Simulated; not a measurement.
NaMgF₃ (cubic perovskite, Pm-3m) at seven volumes, the unnamed program at the PBE level (PAW), scaled uniformly. One row is withheld.

```json
[
 {"V (Å³/atom)": "11.258", "P (GPa)": "8.02"},
 {"V (Å³/atom)": "11.629", "P (GPa)": "4.91"},
 {"V (Å³/atom)": "12.000", "P (GPa)": "?"},
 {"V (Å³/atom)": "12.371", "P (GPa)": "0.01"},
 {"V (Å³/atom)": "12.742", "P (GPa)": "-1.91"},
 {"V (Å³/atom)": "13.114", "P (GPa)": "-3.55"},
 {"V (Å³/atom)": "13.485", "P (GPa)": "-4.94"}
]
```

Q: Fit the shown pressures and predict the withheld one.

A: P = (3/2)B₀(x^(7/2) − x^(5/2))[1 + (3/4)(B′ − 4)(x − 1)] with x = (V₀/V)^(2/3). Least squares on the six rows gives V₀ = 12.373 Å³/atom, B₀ = 69.2 GPa, B′ = 4.34. At V = 12.000, x = 1.0206 and P = 2.26 GPa. The run itself gave 2.27 GPa.

The workflow started from a Materials Project entry (that database holds measured and hypothetical structures alike); the Crystallography Open Database copy checked does not list it. COD files the formula under space group No. 62, so this cell is another polymorph or a model. Whether it is the stable phase at ambient conditions was not checked. The cell was relaxed with PBE under the symmetry of its start; whether a distortion lowers the energy is not shown.

Potentials: the later of the program's two PAW sets.
